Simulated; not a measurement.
A starting guess for In2Pt:

```
CELL_PARAMETERS angstrom
      0.00000     4.29889     4.29889
      4.29889     0.00000     4.29889
      4.29889     4.29889     0.00000
ATOMIC_POSITIONS crystal
  In 0.62500 0.62500 0.62500
  In 0.12500 0.62500 0.62500
  In 0.62500 0.12500 0.62500
  In 0.62500 0.62500 0.12500
  Pt 0.25000 0.25000 0.25000
  Pt 0.00000 0.00000 0.00000
```

Question: What pressure does PBE (plane waves, PAW) find here?

Answer: -6.3 GPa.

Question: Cell and atoms are relaxed under the start's symmetry. What changes?

Answer: The volume shrinks by 15.2 % and the energy changes by -96 meV/atom; space group Fd-3m. Structure at the end of this first relaxation, on a coarse k-mesh:
```
CELL_PARAMETERS angstrom
      0.00000     4.06903     4.06903
      4.06903     0.00000     4.06903
      4.06903     4.06903     0.00000
ATOMIC_POSITIONS crystal
  In 0.62500 0.62500 0.62500
  In 0.12500 0.62500 0.62500
  In 0.62500 0.12500 0.62500
  In 0.62500 0.62500 0.12500
  Pt 0.25000 0.25000 0.25000
  Pt 0.00000 0.00000 0.00000
```

The cell is a constructed one: a structure type filled with these elements; neither database checked (COD, Materials Project) lists it. COD files the formula under space group No. 225. Whether it is the stable phase at ambient conditions was not checked. The cell was relaxed with PBE under the symmetry of its start; whether a distortion lowers the energy is not shown. The run is not spin-polarised. Spin–orbit coupling is left out wherever it is not named.

Potentials: the earlier of the program's two PAW sets.
